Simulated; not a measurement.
**Fields on a plane of LiC (space group Immm)**

```
LiC
1.0
   -1.80534     2.41115     2.67885
    1.80534    -2.41115     2.67885
    1.80534     2.41115    -2.67885
Li C
2 2
Direct
  0.73872   0.23872   0.50000
  0.26128   0.76128   0.50000
  0.87046   0.00000   0.87046
  0.12954   0.00000   0.12954
```

The slice is a (010) plane (indices of the conventional cell) through the point (0.261, 0.761, 0.500) (fractional), spanned by u = [011] and v = [110] in vectors of this cell: u (3.61 Å) and v (5.36 Å, at 90° to u). It covers one period; positions are fractions (u, v).

Atoms on it: Li at (0.00, 0.48); Li at (0.00, 0.00). Other atoms lie within 1 Å of the plane.

These are r2SCAN (plane waves to 500 eV, PAW, scalar-relativistic) values and carry that method's errors. k mesh 11×11×11. These are valence fields of a PAW run, semicore shells included where kept as valence: close to a nucleus they are smooth pseudo fields. LiC was relaxed with its symmetry unable to fall.

```
v \ u  0.00  0.14  0.27  0.41  0.55  0.68  0.82  0.95
-----  ----  ----  ----  ----  ----  ----  ----  ----
0.94   0.98  0.11  0.26  0.60  0.61  0.49  0.02  0.96
0.84   0.01  0.12  0.68  0.81  0.83  0.73  0.37  0.01
0.75   0.05  0.44  0.75  0.88  0.89  0.81  0.59  0.09
0.66   0.02  0.26  0.71  0.84  0.86  0.76  0.50  0.03
0.56   0.81  0.03  0.42  0.66  0.67  0.58  0.03  0.64
0.47      x  0.66  0.03  0.33  0.36  0.13  0.06     x
0.38   0.27  0.02  0.01  0.03  0.04  0.02  0.01  0.20
0.28   0.05  0.05  0.03  0.01  0.01  0.02  0.04  0.05
0.19   0.04  0.04  0.03  0.01  0.01  0.02  0.04  0.04
0.09   0.47  0.03  0.01  0.04  0.05  0.02  0.01  0.38
0.00      x  0.65  0.04  0.37  0.40  0.16  0.06     x
```

Values: electron localisation function (ELF). Points within 0.2 Å of a nucleus are blanked (x), as the pseudised field means little there.

```
v \ u  0.00  0.09  0.18  0.27  0.36  0.45  0.55  0.64  0.73  0.82  0.91
-----  ----  ----  ----  ----  ----  ----  ----  ----  ----  ----  ----
0.94    0.6   0.1  -0.9  -0.9  -0.8  -0.6  -0.6  -0.8  -0.9  -0.9   0.1
0.84   -1.2  -1.1  -0.8  -0.5  -0.2   0.0   0.0  -0.2  -0.5  -0.8  -1.1
0.75   -1.2  -1.1  -0.7  -0.3   0.1   0.4   0.4   0.1  -0.3  -0.7  -1.1
0.66   -1.3  -1.1  -0.8  -0.4  -0.1   0.2   0.2  -0.1  -0.4  -0.8  -1.1
0.56    0.2  -0.3  -1.0  -0.8  -0.6  -0.5  -0.5  -0.6  -0.8  -1.0  -0.3
0.47    1.0   0.6  -0.8  -1.3  -1.2  -1.1  -1.1  -1.2  -1.3  -0.8   0.6
0.38   -0.2  -0.7  -1.3  -1.6  -1.6  -1.7  -1.7  -1.6  -1.6  -1.3  -0.7
0.28   -1.2  -1.2  -1.4  -1.6  -1.8  -1.9  -1.9  -1.8  -1.6  -1.4  -1.2
0.19   -1.2  -1.2  -1.4  -1.6  -1.8  -1.9  -1.9  -1.8  -1.6  -1.4  -1.2
0.09    0.0  -0.5  -1.3  -1.5  -1.6  -1.6  -1.6  -1.6  -1.6  -1.3  -0.5
0.00    1.0   0.6  -0.8  -1.2  -1.1  -1.1  -1.1  -1.1  -1.2  -0.8   0.6
```

Values: log₁₀ of the valence density in e/Å³. The scale is logarithmic, as a density can span decades between atoms and voids.
